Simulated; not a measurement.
Formation energies at 0 K from plane-wave PAW PBE, against the elements in the same set-up, with no fitted corrections:

```json
[
 {"phase": "VPt3, I4/mmm (Pt on 4d, Pt on 2b, V on 2a)", "ΔH_f (eV/atom)": "-0.464"},
 {"phase": "V3Pt, Cu3Au type", "ΔH_f (eV/atom)": "-0.242"},
 {"phase": "VPt2, Immm (Pt on 4i, V on 2a)", "ΔH_f (eV/atom)": "-0.558"}
]
```

Q: Is VPt, L1₀ or tetragonal B2 stable against these phases and the elements? Estimate its formation energy too.

A: Its ΔH_f is -0.561 eV/atom. The lowest competing mixture is 0.60 VPt2 + 0.40 V3Pt (fractions of atoms) at -0.432 eV/atom, so it lies 129 meV/atom below it and is stable within this set. The full set behind this holds at least three quarters of the ordered compounds of these elements in the selection from the Crystallography Open Database that was checked; others could change the result. In particular, V3Pt is known in the A15 structure, which is not among the phases listed; the Cu3Au-type cell stands in for it here, so the margin against the real V3Pt may well be smaller.

Spin orders computed, not proven ground states: VPt3, I4/mmm (Pt on 4d, Pt on 2b, V on 2a) antiferromagnetic. Standing as an ambient phase not checked: VPt, L1₀ or tetragonal B2; VPt3, I4/mmm (Pt on 4d, Pt on 2b, V on 2a); V3Pt, Cu3Au type; VPt2, Immm (Pt on 4i, V on 2a). Began spin-polarised and lost the moments: VPt, L1₀ or tetragonal B2; V3Pt, Cu3Au type; VPt2, Immm (Pt on 4i, V on 2a). All cells were relaxed under the symmetry of their starts (and spin orders); stability against distortions was not tested throughout. Cells of antiferromagnets are given as chemical subcells. Spin–orbit coupling is left out wherever it is not named.

Potentials: the later of the program's two PAW sets.

Formation energies count from the lowest solids of the elements computed at the same level, not from gases.
